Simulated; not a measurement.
GaIr:
```cif
data_GaIr
_chemical_formula_sum 'Ga1 Ir1'
_space_group_name_H-M_alt 'P 1'
_space_group_IT_number 1
_cell_length_a 2.97874
_cell_length_b 2.97874
_cell_length_c 3.12467
_cell_angle_alpha 90.000
_cell_angle_beta 90.000
_cell_angle_gamma 90.000
loop_
_space_group_symop_operation_xyz
  'x, y, z'
loop_
_atom_site_label
_atom_site_type_symbol
_atom_site_fract_x
_atom_site_fract_y
_atom_site_fract_z
_atom_site_occupancy
Ga1 Ga 0.50000 0.50000 0.50000 1
Ir1 Ir 0.00000 0.00000 0.00000 1
```

Relaxed with r²SCAN.

Problem. Tabulate the valence density and the electron localisation function along the shortest Ir–Ir contact (2.98 Å), r²SCAN in a plane-wave PAW code.

Solution. 

```
distance from Ir (Å)  density (e/Å³)   ELF
--------------------  --------------  ----
0.30                            8.76  0.50
0.45                            7.03  0.55
0.60                            4.72  0.53
0.74                            2.56  0.44
0.89                            1.18  0.32
1.04                            0.64  0.25
1.19                            0.42  0.26
1.34                            0.34  0.33
1.49                            0.31  0.38
1.64                            0.34  0.33
1.79                            0.42  0.26
1.94                            0.64  0.25
2.09                            1.18  0.32
2.23                            2.56  0.44
2.38                            4.72  0.53
2.53                            7.03  0.55
2.68                            8.76  0.50
```

The density is the valence pseudo-density with augmentation charge, so density and ELF within about 1 Å of a nucleus are not all-electron values.

Space group P4/mmm (nearly CsCl type). A made-up cell: these elements were put on the sites of a structure type; the Crystallography Open Database files this formula in space group No. 221, but the cells were not matched. Its standing as an ambient phase is unchecked. The cell is a tetragonally distorted form of the cubic CsCl type (space group Pm-3m), with c = 3.12 Å against a = 2.98 Å. Symmetry was held in the r²SCAN relaxation; its stability against distortions is not shown here. The run is not spin-polarised. Spin–orbit coupling is left out wherever it is not named.

Potentials: the earlier of the program's two PAW sets. The files were generated under PBE; for other functionals the program regenerates the frozen cores, and for LDA and PBEsol the local potential too.
